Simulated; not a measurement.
BAs (zinc blende, F-43m) at seven volumes, the unnamed program at the LDA level (PAW), scaled uniformly. One row is withheld.

```json
[
 {"V (Å³/atom)": "12.052", "P (GPa)": "16.77", "gap on the k-mesh (eV)": "1.02"},
 {"V (Å³/atom)": "12.449", "P (GPa)": "10.30", "gap on the k-mesh (eV)": "1.05"},
 {"V (Å³/atom)": "12.846", "P (GPa)": "4.75", "gap on the k-mesh (eV)": "1.08"},
 {"V (Å³/atom)": "13.244", "P (GPa)": "-0.01", "gap on the k-mesh (eV)": "1.11"},
 {"V (Å³/atom)": "13.641", "P (GPa)": "-4.10", "gap on the k-mesh (eV)": "1.13"},
 {"V (Å³/atom)": "14.038", "P (GPa)": "?", "gap on the k-mesh (eV)": "?"},
 {"V (Å³/atom)": "14.435", "P (GPa)": "-10.63", "gap on the k-mesh (eV)": "1.18"}
]
```

**Question.** Fit the shown pressures and predict the withheld one.

**Answer.** Third-order Birch–Murnaghan: P = (3/2)B₀(x^(7/2) − x^(5/2))[1 + (3/4)(B′ − 4)(x − 1)] with x = (V₀/V)^(2/3). Least squares on the six rows gives V₀ = 13.243 Å³/atom, B₀ = 146.9 GPa, B′ = 4.07. At V = 14.038, x = 0.9619 and P = -7.61 GPa. The run itself gave -7.61 GPa.

**Question.** Do the same for the gap.

**Answer.** A parabola in y = ln(V/V₀) gives E_g = 1.11 + (0.9)y + (0)y² eV; at y = 0.0583 that is 1.16 eV. The run gave 1.16 eV.

The cell was relaxed with LDA under the symmetry of its start. Scalar-relativistic: spin–orbit coupling is off unless named, which matters more the heavier the elements.

Potentials: the earlier of the program's two PAW sets. The files were generated under PBE; for other functionals the program regenerates the frozen cores, and for LDA and PBEsol the local potential too.
